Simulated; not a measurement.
Input:

Input:
```yaml
crystal:
  lattice:
    - [2.4039395588, 1.3879151514, 4.3742050874]
    - [-2.4039395588, 1.3879151514, 4.3742050874]
    - [0.0, -2.7758303028, 4.3742050874]
  atoms:
    - { symbol: Al, position: [0.6478881112, 0.6478881112, 0.6478881112] }
    - { symbol: Al, position: [0.3521118888, 0.3521118888, 0.3521118888] }
    - { symbol: Al, position: [0.8521118888, 0.8521118888, 0.8521118888] }
    - { symbol: Al, position: [0.1478881112, 0.1478881112, 0.1478881112] }
    - { symbol: O, position: [0.4438494058, 0.0561505942, 0.75] }
    - { symbol: O, position: [0.5561505942, 0.9438494058, 0.25] }
    - { symbol: O, position: [0.75, 0.4438494058, 0.0561505942] }
    - { symbol: O, position: [0.25, 0.5561505942, 0.9438494058] }
    - { symbol: O, position: [0.0561505942, 0.75, 0.4438494058] }
    - { symbol: O, position: [0.9438494058, 0.25, 0.5561505942] }
kpoints:
  mp_grid: { grid: [7, 7, 7] }
basis: { xc_grid: 2 }
hamiltonian:
  xc: pbe
  pseudopotentials: { paw: { folder: ./paw }, kind: paw }
scf:
  occupations: { method: gaussian, width: 0.01 }
relax:
  f_tol: 0.01
  max_steps: 60
  cell: { stress_tol: 0.03 }
output: { eigenvalues: true }
```

Output (shortened):

```
Pseudopotential: Al, paw, valence charge 3
Pseudopotential: O, paw, valence charge 6
Functional definition: PBE
Crystal: 10 atoms, lattice volume = 87.566 Å³
Basis set: ecut = 420 eV, 1707 PW (Γ), exchange–correlation on 72×72×72 points (8 copies of the dense FFT grid, shifted against one another)
Bands: 34, of which v1, the nominal top of the filled ones, is band 24 counted from 1 (23 counted from 0)
Symmetry: 12 space group operations
Space group: R-3c (ITA 167), of the structure as read, at distance tolerance 4.4e-5 Å
k-points: 44 of 343
SCF iter   1: F=—  HF=-5573.192170 eV  |F-HF|=—  |Δ(HF+E_count)|=         —  Δρ=1.27e-1  dr2=1.34e1  ethr=3.10e-3  ⟨swp⟩=6.9  Hψ=7181  notcnv=0  defer=7
preconditioner: auto → Resta (q_TF=auto, 2.468 Å⁻¹)
SCF iter   2: F=—  HF=-5569.742481 eV  |F-HF|=—  |Δ(HF+E_count)|=    3.45e0  Δρ=4.26e-2  dr2=7.62e-1  ethr=3.10e-3  ⟨swp⟩=2.9  Hψ=3357  notcnv=0  defer=175
SCF iter   3: F=—  HF=-5569.657263 eV  |F-HF|=—  |Δ(HF+E_count)|=   8.52e-2  Δρ=2.19e-2  dr2=2.38e-1  ethr=1.59e-3  ⟨swp⟩=2.0  Hψ=1550  notcnv=0  defer=175
SCF iter   4: F=—  HF=-5569.655687 eV  |F-HF|=—  |Δ(HF+E_count)|=   1.58e-3  Δρ=1.45e-3  dr2=9.30e-4  ethr=4.96e-4  ⟨swp⟩=3.0  Hψ=2599  notcnv=0  defer=175
SCF iter   5: F=—  HF=-5569.657144 eV  |F-HF|=—  |Δ(HF+E_count)|=   1.46e-3  Δρ=1.92e-4  dr2=4.12e-5  ethr=1.94e-6  ⟨swp⟩=2.4  Hψ=2558  notcnv=0  defer=175
SCF iter   6: F=—  HF=-5569.657194 eV  |F-HF|=—  |Δ(HF+E_count)|=   4.99e-5  Δρ=5.10e-5  dr2=2.58e-6  ethr=8.58e-8  ⟨swp⟩=2.0  Hψ=2722  notcnv=0  defer=175
SCF iter   7: F=-5569.657196 eV  HF=-5569.657196 eV  |F-HF|=2.04e-8  |Δ(HF+E_count)|=   2.42e-6  Δρ=6.03e-6  dr2=2.14e-8  ethr=2.08e-10  ⟨swp⟩=11.5  Hψ=8894  notcnv=0
SCF 1 converged in 7 iterations: F = -5569.657196 eV  dr2 = 2.14e-8
relax step   1: F+E_penalty+E_count = -5569.65719629 eV  Δ(F+E_penalty+E_count) = +0.000e0 eV  max|allowed force component| = 2.522e-3 eV/Å  Δτ_max = 0.0000 Å  P =  0.000 GPa  Ω = 87.566 Å³  (7 SCF iters, dr2 threshold 1.00e-7 eV, accepted)
Crystal: 10 atoms, lattice volume = 87.566 Å³
iter 1 solved again at ethr=3.67e-8 eV; its pass at ethr=3.10e-3 eV (dr2=1.76e-5 eV) is discarded
SCF iter   1: F=—  HF=-5569.657198 eV  |F-HF|=—  |Δ(HF+E_count)|=         —  Δρ=6.14e-6  dr2=2.19e-8  ethr=3.67e-8  ⟨swp⟩=3.8  Hψ=12512  notcnv=0
preconditioner: auto → Resta (q_TF=auto, 2.468 Å⁻¹)
SCF iter   2: F=—  HF=-5569.657196 eV  |F-HF|=—  |Δ(HF+E_count)|=   1.72e-6  Δρ=3.63e-6  dr2=8.68e-9  ethr=4.57e-11  ⟨swp⟩=2.0  Hψ=2528  notcnv=0
SCF iter   3: F=—  HF=-5569.657196 eV  |F-HF|=—  |Δ(HF+E_count)|=   9.99e-9  Δρ=7.20e-7  dr2=3.63e-10  ethr=1.81e-11  ⟨swp⟩=2.3  Hψ=2461  notcnv=0
SCF iter   4: F=—  HF=-5569.657196 eV  |F-HF|=—  |Δ(HF+E_count)|=  1.56e-10  Δρ=2.75e-7  dr2=4.68e-11  ethr=1.00e-12  ⟨swp⟩=2.0  Hψ=2277  notcnv=0
SCF iter   5: F=-5569.657196 eV  HF=-5569.657196 eV  |F-HF|=5.46e-12  |Δ(HF+E_count)|=  2.91e-11  Δρ=8.82e-8  dr2=3.69e-12  ethr=1.00e-12  ⟨swp⟩=4.3  Hψ=4828  notcnv=0
SCF 2 converged in 5 iterations: F = -5569.657196 eV  dr2 = 3.69e-12
relax step   2: F+E_penalty+E_count = -5569.65719629 eV  Δ(F+E_penalty+E_count) = -3.100e-9 eV  max|allowed force component| = 2.528e-3 eV/Å  Δτ_max = 0.0000 Å  P =  0.000 GPa  Ω = 87.566 Å³  stress off target by 2.02e-2 GPa  SCF on the basis re-selected at …
basis re-selected at this cell: Δ(F+E_penalty+E_count) = -3.100e-9 eV, ΔP = +0.000 GPa vs the last step
the relaxation is at rest under the 12 symmetry operations that the run kept from its start: a minimum is not shown …
SCF converged after 5 iterations
Stability not checked: this state was not tested for a lower state beside it, because too few of the mixer's solves of this state at the end of the SCF gave a …
Free energy (F): -5569.657196 eV
Harris-Foulkes:  -5569.657196 eV  (|F-HF|=5.46e-12)
Internal energy: -5569.657196 eV  (E = F + TS)
E sigma→0 (E₀):  -5569.657196 eV
Fermi energy:    10.255155 eV
--- Per-component energies (eV) ---
  E_band       = 51.336756
  E_kinetic    = 1136.521811
  E_local      = -1991.202444  (includes V_loc(G=0)·N_el)
  E_nonlocal   = 350.107499
  E_hartree    = 756.617396
  E_xc         = -590.892246
  E_vxc        = -679.338677  (∫ρ·V_xc dr)
  E_paw        = -2857.083792  (= ΣΔE_a)
  E_vpaw       = -277.990939  (= ΣTr[D̂ρ^β])
  E_aug_tail   = 0.004743  (compensation charges beyond the density's cutoff)
  E_ewald      = -2373.730164
  E_smearing   =  0.000000  (= −TS)
  E_closure    = 0.000000  (closes the sum)
  Σ components = -5569.657196   (vs F -5569.657196, Δ=0.00e0)
  [band-id]    e_kinetic+e_local+e_nonlocal+2·e_hartree+e_vxc+e_vpaw+e_augmentation_tail = 51.336785   (vs E_band 51.336756, Δ=2.89e-5)
--- Forces (eV/Å), atoms counted from 1 ---
  atom   1  Al     0.00000000     0.00000000    -0.00252786
  atom   2  Al     0.00000000     0.00000000     0.00252786
  atom   3  Al     0.00000000     0.00000000     0.00252786
  atom   4  Al     0.00000000     0.00000000    -0.00252786
  atom   5  O     -0.00122277     0.00000000     0.00000000
  atom   6  O      0.00122277     0.00000000     0.00000000
  atom   7  O      0.00061139    -0.00105895     0.00000000
  atom   8  O     -0.00061139     0.00105895     0.00000000
  atom   9  O      0.00061139     0.00105895     0.00000000
  atom  10  O     -0.00061139    -0.00105895     0.00000000
  max |Σ_I F_I| component: 7.16e-18 eV/Å
--- Stress (GPa, compression-positive) ---
        0.009956       0.000000       0.000000
        0.000000       0.009956       0.000000
        0.000000       0.000000      -0.020212
  P = ⅓ Tr σ = -0.0001 GPa (-0.001 kbar)
--- Band table (eV; the first three rows and the last of 44) ---
  k-point 0: bands = ["-11.6620", "-9.4528", "-9.1904", "-9.1904", "-8.8888", "-8.8888", "0.5922", "1.5538", "1.9524", "1.9524", "3.0398", "3.1688", "3.1688", "4.1524", "4.4415", "5.9540", "5.9540", "6.0921", "6.0921", "6.8661", "6.8661", "7.2953", "7.2953", …
  k-point 1: bands = ["-11.5610", "-9.4942", "-9.2559", "-9.2104", "-8.9372", "-8.8952", "0.7047", "1.3472", "1.8150", "2.4347", "2.5722", "3.0984", "3.8636", "4.5624", "4.6651", "5.5720", "5.9087", "5.9913", "6.1633", "6.6123", "6.7131", "7.0392", "7.2719", …
  k-point 2: bands = ["-11.2699", "-9.7988", "-9.2439", "-9.2388", "-9.0486", "-8.9350", "0.8965", "1.4408", "1.4916", "2.4020", "3.0043", "3.4272", "4.6008", "4.7380", "5.1868", "5.3440", "5.5268", "5.6787", "6.0028", "6.0124", "6.5738", "6.8672", "7.1602", …
  k-point 43: bands = ["-10.7171", "-10.5652", "-9.3060", "-9.2178", "-8.9634", "-8.9266", "1.7410", "1.8344", "2.6974", "2.7083", "3.1149", "3.5001", "3.6313", "3.7823", "4.8013", "5.0188", "5.0844", "5.5432", "5.7458", "5.9036", "6.7582", "6.7599", …
--- Relaxed structure (1 steps of the walk, 1 accepted, 1 SCFs on fresh bases) ---
  F+E_penalty+E_count = -5569.65719629 eV   max|allowed force component| = 2.528e-3 eV/Å   (the final SCF, on the basis selected at the relaxed cell)
  cell:  # Å, volume = 87.5663 Å³
    - [2.4039395588097254, 1.387915151394385, 4.3742050874]
    - [-2.4039395588097254, 1.387915151394385, 4.3742050874]
    - [0.0, -2.77583030278877, 4.3742050874]
  atoms:
    - { symbol: Al, position: [0.6478881112, 0.6478881112, 0.6478881112] }
    - { symbol: Al, position: [0.35211188880000005, 0.35211188880000005, 0.35211188880000005] }
    - { symbol: Al, position: [0.8521118888000001, 0.8521118888000001, 0.8521118888000001] }
    - { symbol: Al, position: [0.1478881112, 0.1478881112, 0.1478881112] }
    - { symbol: O, position: [0.4438494058, 0.056150594200000015, 0.75] }
    - { symbol: O, position: [0.5561505942, 0.9438494058000001, 0.25] }
    - { symbol: O, position: [0.75, 0.4438494058, 0.056150594200000015] }
    - { symbol: O, position: [0.25, 0.5561505942000001, 0.9438494058] }
    - { symbol: O, position: [0.056150594200000015, 0.7500000000000001, 0.4438494058] }
    - { symbol: O, position: [0.9438494058, 0.24999999999999994, 0.5561505942000001] }
```

Cost: roughly 24 core-seconds on shared cores.

The cell was relaxed with PBE under the symmetry of its start.

Potentials: the earlier of the program's two PAW sets.

The program is a plane-wave DFT code.
